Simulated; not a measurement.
Input file for the program:

Input:
```yaml
crystal:
  lattice:
    - [3.1449890193, 0.0, 0.0]
    - [-1.5724945096, 2.7236403853, 0.0]
    - [0.0, 0.0, 3.4874658187]
  atoms:
    - { symbol: Hf, position: [0.0, 0.0, 0.0] }
    - { symbol: B, position: [0.3333333333, 0.6666666667, 0.5] }
    - { symbol: B, position: [0.6666666667, 0.3333333333, 0.5] }
kpoints:
  mp_grid: { grid: [15, 15, 12] }
  band_path:
    path:
      - [[0.0, 0.0, 0.0], [0.5, 0.0, 0.0], [0.3333333333, 0.3333333333, 0.0], [0.0, 0.0, 0.0], [0.0, 0.0, 0.5], [0.5, 0.0, 0.5], [0.3333333333, 0.3333333333, 0.5], [0.0, 0.0, 0.5]]  # Γ-M-K-Γ-A-L-H-A
      - [[0.5, 0.0, 0.5], [0.5, 0.0, 0.0]]  # L-M
      - [[0.3333333333, 0.3333333333, 0.5], [0.3333333333, 0.3333333333, 0.0]]  # H-K
    npoints: 12
basis: { xc_grid: 2 }
hamiltonian:
  xc: pbe
  pseudopotentials: { kind: paw }
scf:
  n_extra_bands: 8
  convergence: { dr2_threshold: 0.0000000001 }
  occupations: { method: gaussian, width: 0.05 }
checkpoint: { write: metal.run }
output:
  forces: true
  stress: true
  eigenvalues: true
  cutoff_correction: 700 eV
  dos:
    e_range: [-15.0, 12.0]
    de: 0.05
    nscf_kmesh: { grid: [23, 23, 18] }
    projected: { site_lists: { cell: [B, Hf] } }
```

Output (shortened):

```
Pseudopotential: Hf, paw, valence charge 26
Pseudopotential: B, paw, valence charge 3
Functional definition: PBE
Crystal: 3 atoms, lattice volume = 29.873 Å³
Basis set: ecut = 420 eV, 563 PW (Γ), exchange–correlation on 48×48×48 points (8 copies of the dense FFT grid, shifted against one another)
Bands: 24, of which v1, the nominal top of the filled ones, is band 16 counted from 1 (15 counted from 0)
Symmetry: 24 space group operations
Space group: P6/mmm (ITA 191), of the structure as read, at distance tolerance 3.1e-5 Å
k-points: 189 of 2700
SCF iter   1: F=—  HF=-16036.215845 eV  |F-HF|=—  |Δ(HF+E_count)|=         —  Δρ=1.81e-3  dr2=1.54e-3  ethr=1.77e-3  ⟨swp⟩=4.8  Hψ=17882  notcnv=0  defer=69
preconditioner: auto → none
SCF iter   2: F=—  HF=-16036.215483 eV  |F-HF|=—  |Δ(HF+E_count)|=   3.62e-4  Δρ=1.25e-3  dr2=9.58e-4  ethr=4.81e-6  ⟨swp⟩=1.9  Hψ=6862  notcnv=0  defer=244
SCF iter   3: F=—  HF=-16036.215224 eV  |F-HF|=—  |Δ(HF+E_count)|=   2.59e-4  Δρ=4.72e-4  dr2=3.48e-5  ethr=2.99e-6  ⟨swp⟩=2.0  Hψ=6232  notcnv=0  defer=244
SCF iter   4: F=—  HF=-16036.215165 eV  |F-HF|=—  |Δ(HF+E_count)|=   5.93e-5  Δρ=9.56e-5  dr2=2.20e-6  ethr=1.09e-7  ⟨swp⟩=2.0  Hψ=7095  notcnv=0  defer=244
SCF iter   5: F=—  HF=-16036.215182 eV  |F-HF|=—  |Δ(HF+E_count)|=   1.63e-5  Δρ=2.73e-5  dr2=1.25e-7  ethr=6.88e-9  ⟨swp⟩=2.0  Hψ=6427  notcnv=0  defer=244
SCF iter   6: F=—  HF=-16036.215182 eV  |F-HF|=—  |Δ(HF+E_count)|=   5.56e-8  Δρ=4.21e-6  dr2=1.79e-9  ethr=3.89e-10  ⟨swp⟩=2.0  Hψ=6902  notcnv=0  defer=244
SCF iter   7: F=-16036.215182 eV  HF=-16036.215182 eV  |F-HF|=5.64e-11  |Δ(HF+E_count)|=  3.77e-10  Δρ=2.50e-7  dr2=1.27e-11  ethr=1.00e-12  ⟨swp⟩=6.7  Hψ=22506  notcnv=0
SCF 1 converged in 7 iterations: F = -16036.215182 eV  dr2 = 1.27e-11
NSCF: frozen V_eff on 111 k-points
NSCF: frozen V_eff on 560 k-points
SCF converged after 7 iterations
Free energy (F): -16036.215182 eV
Harris-Foulkes:  -16036.215182 eV  (|F-HF|=5.64e-11)
Internal energy: -16036.214870 eV  (E = F + TS)
E sigma→0 (E₀):  -16036.215026 eV
Entropy (-TS):   -0.000312 eV (-0.104 meV/atom)
Estimated correction to a cutoff of 700 eV: -0.004779 eV
Fermi energy:    20.443462 eV
--- Per-component energies (eV) ---
  E_band       = 124.783474
  E_kinetic    = 525.438304
  E_local      = -5290.349774  (includes V_loc(G=0)·N_el)
  E_nonlocal   = -1221.882697
  E_hartree    = 2520.569672
  E_xc         = -366.856104
  E_vxc        = -346.096521  (∫ρ·V_xc dr)
  E_paw        = -7085.342605  (= ΣΔE_a)
  E_vpaw       = 1416.535049  (= ΣTr[D̂ρ^β])
  E_aug_tail   = -0.000007  (compensation charges beyond the density's cutoff)
  E_ewald      = -5117.791659
  E_smearing   = -0.000312  (= −TS)
  E_closure    = 0.000000  (closes the sum)
  Σ components = -16036.215182   (vs F -16036.215182, Δ=0.00e0)
  [band-id]    e_kinetic+e_local+e_nonlocal+2·e_hartree+e_vxc+e_vpaw+e_augmentation_tail = 124.783697   (vs E_band 124.783474, Δ=2.23e-4)
--- Forces (eV/Å), atoms counted from 1 ---
  atom   1  Hf     0.00000000     0.00000000     0.00000000
  atom   2  B      0.00000000     0.00000000     0.00000000
  atom   3  B      0.00000000     0.00000000     0.00000000
  max |Σ_I F_I| component: 1.85e-17 eV/Å
--- Stress (GPa, compression-positive) ---
        0.017900       0.000000       0.000000
        0.000000       0.017900       0.000000
        0.000000       0.000000       0.007094
  P = ⅓ Tr σ = 0.0143 GPa (0.143 kbar)
--- Band table (eV; the first three rows and the last of 189) ---
  k-point 0: bands = ["-41.4046", "-10.2708", "-9.7906", "-9.7906", "6.6800", "8.6188", "8.6407", "8.6510", "8.6510", "8.6550", "8.6550", "8.7487", "17.3996", "17.5033", "17.5033", "17.6522", "24.3780", "24.3780", "25.0003", "25.0003", "25.3923", "25.3923", "25.4032", "28.1207"]
  k-point 1: bands = ["-41.4041", "-10.2893", "-9.7893", "-9.7893", "6.7888", "8.6177", "8.6406", "8.6524", "8.6524", "8.6536", "8.6536", "8.7487", "16.4553", "17.5744", "17.5744", "18.5569", "23.5669", "23.5669", "24.7643", "24.7643", "25.4097", "26.3728", "26.3728", "28.0851"]
  k-point 2: bands = ["-41.4029", "-10.3395", "-9.7857", "-9.7857", "7.1040", "8.6153", "8.6406", "8.6498", "8.6498", "8.6562", "8.6562", "8.7488", "15.3656", "17.7843", "17.7843", "19.5528", "22.5816", "22.5816", "24.1435", "24.1435", "25.4281", "27.8560", "27.8560", "27.9889"]
  k-point 188: bands = ["-41.3444", "-10.3460", "-10.2751", "-10.2751", "8.6328", "8.6328", "8.6453", "8.6473", "8.6473", "8.6691", "8.7232", "11.3172", "11.3172", "14.9025", "17.2348", "17.2348", "24.8056", "25.7805", "27.2490", "27.2490", "27.6778", …
```

Cost: around 23 core-seconds (rough) on shared cores.

The PBE relaxation kept the symmetry of its start. The run is not spin-polarised. Scalar-relativistic: spin–orbit coupling is off unless named, which matters more the heavier the elements.

Potentials: the later of the program's two PAW sets.

The program is a plane-wave DFT code.
